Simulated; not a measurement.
Gd$_{2}$CCl$_{2}$:
```cif
data_CCl2Gd2
_chemical_formula_sum 'Cl2 Gd2 C1'
_space_group_name_H-M_alt 'P 1'
_space_group_IT_number 1
_cell_length_a 3.75492
_cell_length_b 3.75492
_cell_length_c 9.30389
_cell_angle_alpha 90.000
_cell_angle_beta 90.000
_cell_angle_gamma 120.000
loop_
_space_group_symop_operation_xyz
  'x, y, z'
loop_
_atom_site_label
_atom_site_type_symbol
_atom_site_fract_x
_atom_site_fract_y
_atom_site_fract_z
_atom_site_occupancy
Cl1 Cl 0.33333 0.66667 0.83510 1
Cl2 Cl 0.66667 0.33333 0.16490 1
Gd1 Gd 0.33333 0.66667 0.35283 1
Gd2 Gd 0.66667 0.33333 0.64717 1
C1 C 0.00000 0.00000 0.50000 1
```
Starting moments (μB, in the order of the atoms Cl Cl Gd Gd C): 0.0 0.0 7.1 7.1 -0.2.

Relaxed with r²SCAN+D4.

Q: Tabulate the valence density and the electron localisation function along the shortest Gd–Gd contact (3.49 Å), r²SCAN+D4 in a plane-wave PAW code.

A: 

```tsv
distance from Gd (Å)	density (e/Å³)	ELF
0.35	10.09	0.69
0.52	6.39	0.84
0.70	3.18	0.83
0.87	1.34	0.70
1.05	0.55	0.39
1.22	0.25	0.13
1.40	0.14	0.07
1.57	0.12	0.08
1.75	0.11	0.10
1.92	0.12	0.08
2.10	0.14	0.07
2.27	0.25	0.13
2.44	0.55	0.39
2.62	1.34	0.70
2.79	3.18	0.83
2.97	6.39	0.84
3.14	10.09	0.69
```

The density is the valence pseudo-density with augmentation charge, so density and ELF within about 1 Å of a nucleus are not all-electron values.

Space group P-3m1. The workflow started from an entry of the Crystallography Open Database (COD). Whether it is the stable phase at ambient conditions was not checked. The r²SCAN+D4 relaxation kept the symmetry of its start; its stability against distortions is not shown here. Spin order of the final state: ferromagnetic, chosen from 2 collinear starts compared on coarse meshes (ties went to the first, and starts can fall back to one state), not a proven ground state. Caveat: open 4f shells can settle in a state that is not the lowest. Other orbital occupations within this spin state were not tried. No Hubbard U is applied. Scalar-relativistic: spin–orbit coupling is off unless named, which matters more the heavier the elements.

Potentials: the later of the program's two PAW sets.
